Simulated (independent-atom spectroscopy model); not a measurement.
X-ray reflectivity of InSb / MgO

Model calculation of the specular X-ray reflectivity by Parratt recursion with Névot-Croce roughness and Henke factors; no beam divergence or background; θ is the grazing angle of incidence, not 2θ. Photon energy 10000 eV; layers from the top.

| layer | density (g/cm³) | thickness (nm) | roughness of its top (nm) |
| --- | --- | --- | --- |
| InSb | 5.48 | 15.4 | 0.32 |
| MgO | 3.58 | substrate | 0.67 |

```tsv
θ (°)	log₁₀ R
0.1	-0.03
0.15	-0.05
0.2	-0.08
0.25	-0.34
0.3	-0.97
0.35	-1.73
0.4	-1.73
0.45	-1.93
0.5	-2.39
0.55	-2.66
0.6	-2.59
0.65	-2.70
0.7	-3.02
0.75	-3.28
0.8	-3.23
0.85	-3.25
0.9	-3.45
0.95	-3.72
1	-3.76
1.05	-3.72
1.1	-3.82
1.15	-4.05
1.2	-4.19
1.25	-4.17
1.3	-4.19
1.35	-4.34
1.4	-4.51
1.45	-4.56
1.5	-4.56
1.55	-4.63
1.6	-4.78
1.65	-4.88
1.7	-4.91
1.75	-4.95
1.8	-5.05
1.85	-5.16
1.9	-5.22
1.95	-5.26
2	-5.33
2.05	-5.42
2.1	-5.51
2.15	-5.56
2.2	-5.62
2.25	-5.69
2.3	-5.78
2.35	-5.85
2.4	-5.91
2.45	-5.97
2.5	-6.05
2.55	-6.13
2.6	-6.19
2.65	-6.26
2.7	-6.33
2.75	-6.40
2.8	-6.47
2.85	-6.54
2.9	-6.61
2.95	-6.68
3	-6.75
3.05	-6.82
```

The reflectivity stays below one half from 0.25° on. Away from its ends the grid shows 4 minima deeper than 0.02 in log₁₀ R, and log₁₀ R is -6.8 at 3.05°.
